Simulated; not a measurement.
hypothetical GaN (space group P-6m2)

```
GaN
1.0
    2.93978     0.00000     0.00000
   -1.46989     2.54592     0.00000
    0.00000     0.00000     2.65533
Ga N
1 1
Direct
  0.00000   0.00000   0.00000
  0.33333   0.66667   0.50000
```

The slice is a (-1 1 0 0) plane (indices of the conventional cell) through the point (0.000, 0.000, 0.000) (fractional), spanned by u = [001] and v = [110] in vectors of this cell: u (2.66 Å) and v (2.94 Å, at 90° to u). It covers one period; positions are fractions (u, v).

The numbers are results of PBEsol (plane waves to 420 eV, PAW, scalar-relativistic), not measurements. k mesh 18×18×17. Inside the PAW spheres the values are not all-electron values, and peaks at nuclei hang on which shells count as valence. GaN was placed on the given prototype; in this space group it isn't among the measured cells at hand, so it is a hypothetical phase, unless it forms under other conditions; the measured ambient cells at hand have space group No. 186 or 216. GaN was relaxed with its symmetry unable to fall.

Problem. Predict the map of the electron localisation function (ELF) on the slice.

Solution. 
```
|xxxx .:::.....:::. xxx|
|xxx  .:::.:::.:::.  xx|
|xx  .:::::::::::::.  x|
|   ..:::::::::::::..  |
|...::::::-----::::::..|
|:::::::--==+==--::::::|
|::::::-=+*****+=-:::::|
|:::::-=+*#####*+=-::::|
|..::-=+##%%%%%##+=-::.|
|.::-=+*#%@@@@@%#*+=-::|
|..:-=+#%@@@@@@@%#+=-:.|
|..:-=+#%@@@@@@@%#+=-:.|
|..:-=+#%@@@@@@@%#+=-:.|
|.::-=+*#%@@@@@%#*+=-::|
|..::-=+##%%%%%##+=-::.|
|:::::-=+*#####*+=-::::|
|::::::-=+*****+=-:::::|
|:::::::--==+==--::::::|
|...::::::-----::::::..|
|   ..:::::::::::::..  |
|xx  .:::::::::::::.  x|
|xxx  .:::.:::.:::.  xx|
|xxxx .:::.....:::. xxx|
|xxxx .:::.....:::. xxx|
```
Scale: ten equal steps from 0.04 (start of ' ') to 0.71 (end of '@'), in the order ' .:-=+*#%@'. Values: electron localisation function (ELF). The map has 22 points along u (one character each, u = 0 at the left) and 24 along v (v = 0 in the bottom row). Points within 0.4 Å of a nucleus are blanked (x), as the pseudised field means little there.
